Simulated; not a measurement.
## Pilling–Bedworth ratios of nitrides

Screening note. When a metal or semiconductor film converts to its nitride, the product takes more or less room than the layer it consumed. Under 1 the scale is porous; far over 2 it tends to buckle or spall.

The reference row is AlN. A film 10 nm thick converts fully, free to grow only along its normal.

Levels of theory (unnamed code with an older set of its potentials): volume per atom: r²SCAN, relaxed cell; the element's atomic volume: r²SCAN, the element in its room-temperature structure; ΔH_f: r²SCAN, 0 K, against the elements in the same set-up, no fitted corrections.

Working rules: volume per host atom = V × atoms per host atom; ratio = product volume per host atom/element's volume; thickness = start × ratio.

```csv
crystal,V (Å³/atom),atoms per host atom,V of the element (Å³/atom),ΔH_f (eV/atom),product volume per host atom (Å³),Pilling–Bedworth ratio,final thickness (nm)
YN (rock salt),14.67,2.000,33.50,−1.970,29.340,0.876,8.8
HfN (rock salt),11.59,2.000,22.35,−1.868,23.180,1.037,10.4
"Ta2N (P-31m, hP9)",13.28,1.500,18.05,−1.031,19.920,1.104,11.0
GaN (wurtzite),11.37,2.000,19.23,−0.644,22.740,1.183,11.8
β-Si3N4,10.40,2.333,20.17,−1.271,24.263,1.203,12.0
"TaN (P-62m, hP6)",11.36,2.000,18.05,−1.354,22.720,1.259,12.6
"AlN (wurtzite), reference",10.40,2.000,15.89,−1.622,20.800,1.309,13.1
"Ta3N5 (Cmcm, oS32)",12.78,2.667,18.05,−1.270,34.084,1.888,18.9
```

Whether these are the forms stable at ambient conditions was not checked: Ta3N5 (Cmcm, oS32). No claim is made that these are known or stable phases: Ta2N (P-31m, hP9); TaN (P-62m, hP6). Spin–orbit coupling is left out unless named. No other phase of the formula is at hand at the same level beside Ta3N5 (Cmcm, oS32), Ta2N (P-31m, hP9), TaN (P-62m, hP6). ΔH_f counts from the lowest computed solid of each element, oxygen or nitrogen as a molecular crystal: Al (Fm-3m), Ga (Cmce), Hf (P6_3/mmc), N (Pa-3), Si (Fd-3m), Ta (Im-3m), Y (P6_3/mmc).

For GaN, step by step:

1. product volume per host atom: 11.37 × 2.000 = 22.740 Å³
2. Pilling–Bedworth ratio: 22.740/19.23 = 1.183
3. final thickness: 10 × 1.183 = 11.8 nm

Arithmetic for AlN:

1. product volume per host atom: 10.40 × 2.000 = 20.800 Å³
2. Pilling–Bedworth ratio: 20.800/15.89 = 1.309
3. final thickness: 10 × 1.309 = 13.1 nm

Ranking by Pilling–Bedworth ratio, lowest first: YN (0.876 ± 0.029), HfN (1.037 ± 0.034), Ta2N (P-31m, hP9) (1.104 ± 0.037), GaN (1.183 ± 0.039) ≈ β-Si3N4 (1.203 ± 0.040) ≈ TaN (P-62m, hP6) (1.259 ± 0.042) ≈ AlN (1.309 ± 0.043), Ta3N5 (Cmcm, oS32) (1.888 ± 0.063). The ± follows from allowances picked for this note (volume per atom 1 %, element's atomic volume 1 %, 3 % for the model), carried to first order and added in quadrature; ≈ joins neighbours closer than their two ± added in quadrature. At the edge of that rule, so that a last digit could turn the call: β-Si3N4 and TaN (P-62m, hP6).

Pilling–Bedworth ratio falls with the element's atomic volume in these rows (rank correlation −0.78 over 8 rows). The usual reason: large electropositive atoms shrink sharply as ions, which leaves room for the anions.

Under 1: YN. From 1 to 2: HfN, Ta2N (P-31m, hP9), GaN, β-Si3N4, TaN (P-62m, hP6), AlN, Ta3N5 (Cmcm, oS32). Over 2: none.

Grown layers are often amorphous and less dense than these crystals (thermal SiO2 exceeds the quartz figure). Phases over 50 meV/atom above the lowest one at hand were not drawn (by r²SCAN where it compared them, else by the largest value; a layered or molecular lowest phase counts only with a dispersion term); other phases could lie lower still. The rows are a sample and no shortlist: familiar crystals first, some related and some not, whatever their agreement with measurement; tables with many equal figures were not kept. Limits of the draw: ΔH_f under −0.1 eV/atom, no layered crystals; for ΔH_f, runs without a dispersion term, no Mn, and elements whose lowest cell is their usual one. As a rule kept out of such tables: 4f compounds, open-shell compounds run without a Hubbard term, cells found unstable in the tests at hand, cells close to a higher symmetry, and runs set to a pressure or over 12 % in volume from the crystal's fullest run.
